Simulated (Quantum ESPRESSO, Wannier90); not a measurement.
# Fe₃Si (Fm-3m): Wannier90 run

```
begin unit_cell_cart
ang
    0.0000000000    2.8136950000    2.8136950000
    2.8136950000    0.0000000000    2.8136950000
    2.8136950000    2.8136950000    0.0000000000
end unit_cell_cart
begin atoms_frac
Fe  -0.2500000000 -0.2500000000 -0.2500000000
Fe   0.2500000000  0.2500000000  0.2500000000
Fe   0.5000000000  0.5000000000  0.5000000000
Si   0.0000000000  0.0000000000  0.0000000000
end atoms_frac
```

Structure: Materials Project mp-2199, symmetrised, not relaxed again. COD (Crystallography Open Database) has an entry of this formula and space group (matched by these alone). Level: PBE, spinors with spin-orbit coupling, ferromagnetic start along z; pw.x of Quantum ESPRESSO at 72 Ry with PseudoDojo potentials, 4×4×4 k-points, Wannier90. Density: 14×14×14 mesh, cold smearing 0.01 Ry. Only the ferromagnetic state was computed; other magnetic orders were not tried.

A tight-binding model is made by disentanglement and projection with no localisation steps (num_iter = 0), so the 62 orbitals stay atom-like: hydrogen-like Fe: s;p;d; Si: s;p, axes along x, y, z; frozen window up to 3.00 eV relative to the Fermi level. It follows pw.x to 13 meV rms for states up to 1.0 eV relative to the Fermi level. Matrix elements depend on this choice of orbitals and windows.

The 30 largest hoppings ⟨m,0|H|n,R⟩ between different sites (one of each Hermitian pair; signs follow the real orbitals' lobes; the list may end inside a set of equal values):

| m | n | R | distance of the centres (Å) | t (eV) | Im t (eV) |
|---|---|---|---|---|---|
| Fe2 py↑ | Fe1 py↑ | 0 1 0 | 2.81 | 2.531 | 0.000 |
| Fe2 px↑ | Fe1 px↑ | 0 1 1 | 2.81 | 2.531 | 0.000 |
| Fe2 px↑ | Fe1 px↑ | 1 0 0 | 2.81 | 2.531 | 0.000 |
| Fe2 py↑ | Fe1 py↑ | 1 0 1 | 2.81 | 2.531 | 0.000 |
| Fe2 pz↑ | Fe1 pz↑ | 0 0 1 | 2.81 | 2.531 | 0.000 |
| Fe2 pz↑ | Fe1 pz↑ | 1 1 0 | 2.81 | 2.531 | 0.000 |
| Fe2 pz↓ | Fe1 pz↓ | 0 0 1 | 2.81 | 2.368 | 0.000 |
| Fe2 pz↓ | Fe1 pz↓ | 1 1 0 | 2.81 | 2.368 | 0.000 |
| Fe2 py↓ | Fe1 py↓ | 0 1 0 | 2.81 | 2.367 | 0.000 |
| Fe2 px↓ | Fe1 px↓ | 0 1 1 | 2.81 | 2.367 | 0.000 |
| Fe2 px↓ | Fe1 px↓ | 1 0 0 | 2.81 | 2.367 | 0.000 |
| Fe2 py↓ | Fe1 py↓ | 1 0 1 | 2.81 | 2.367 | 0.000 |
| Fe3 pz↓ | Si4 pz↓ | 0 0 1 | 2.81 | 2.150 | 0.000 |
| Fe3 pz↓ | Si4 pz↓ | 1 1 0 | 2.81 | 2.150 | 0.000 |
| Fe3 py↓ | Si4 py↓ | 0 1 0 | 2.81 | 2.147 | 0.000 |
| Fe3 px↓ | Si4 px↓ | 0 1 1 | 2.81 | 2.147 | 0.000 |
| Fe3 px↓ | Si4 px↓ | 1 0 0 | 2.81 | 2.147 | 0.000 |
| Fe3 py↓ | Si4 py↓ | 1 0 1 | 2.81 | 2.147 | 0.000 |
| Fe3 py↑ | Si4 py↑ | 0 1 0 | 2.81 | 2.074 | 0.000 |
| Fe3 px↑ | Si4 px↑ | 0 1 1 | 2.81 | 2.074 | 0.000 |
| Fe3 px↑ | Si4 px↑ | 1 0 0 | 2.81 | 2.074 | 0.000 |
| Fe3 py↑ | Si4 py↑ | 1 0 1 | 2.81 | 2.074 | 0.000 |
| Fe3 pz↑ | Si4 pz↑ | 0 0 1 | 2.81 | 2.074 | 0.000 |
| Fe3 pz↑ | Si4 pz↑ | 1 1 0 | 2.81 | 2.074 | 0.000 |
| Fe3 s↓ | Fe1 s↓ | 1 1 1 | 2.44 | -1.659 | 0.000 |
| Fe3 s↓ | Fe2 s↓ | 0 0 0 | 2.44 | -1.659 | 0.000 |
| Fe3 s↓ | Fe2 s↓ | 0 0 1 | 2.44 | -1.659 | 0.000 |
| Fe3 s↓ | Fe2 s↓ | 0 1 0 | 2.44 | -1.659 | 0.000 |
| Fe3 s↓ | Fe1 s↓ | 0 1 1 | 2.44 | -1.659 | 0.000 |
| Fe3 s↓ | Fe2 s↓ | 1 0 0 | 2.44 | -1.659 | 0.000 |
